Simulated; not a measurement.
Na2S:
```
Na2S
1.0
    0.00000     3.28401     3.28401
    3.28401     0.00000     3.28401
    3.28401     3.28401     0.00000
Na S
2 1
Cartesian
  1.64200   1.64200   1.64200
  4.92601   4.92601   4.92601
  0.00000   0.00000   0.00000
```

Relaxed with PBE. Special points in fractions of this cell's reciprocal vectors: Γ (0.000, 0.000, 0.000); X (0.500, 0.000, 0.500); U (0.625, 0.250, 0.625); K (0.375, 0.375, 0.750); L (0.500, 0.500, 0.500); W (0.500, 0.250, 0.750).

List the band energies nearest the valence-band maximum at these points for PBE in a plane-wave PAW code.

In eV from the valence-band maximum; about four levels below and three above (degenerate sets whole), none deeper than 8.9 eV; points with the same levels are listed once.

```json
[
 {"k": "Γ", "below": "0.00 0.00 0.00", "above": "2.45 7.68 7.68 7.68"},
 {"k": "X", "below": "-1.45 -0.45 -0.45", "above": "3.84 5.96 8.36"},
 {"k": "U", "below": "-1.21 -0.92 -0.35", "above": "4.53 6.36 7.78"},
 {"k": "L", "below": "-1.62 -0.13 -0.13", "above": "4.74 6.40 7.11 7.11"},
 {"k": "W", "below": "-1.00 -1.00 -0.57", "above": "4.80 7.15 7.15"}
]
```

Space group Fm-3m (anti-fluorite). Symmetry was held in the PBE relaxation.

Potentials: the later of the program's two PAW sets.
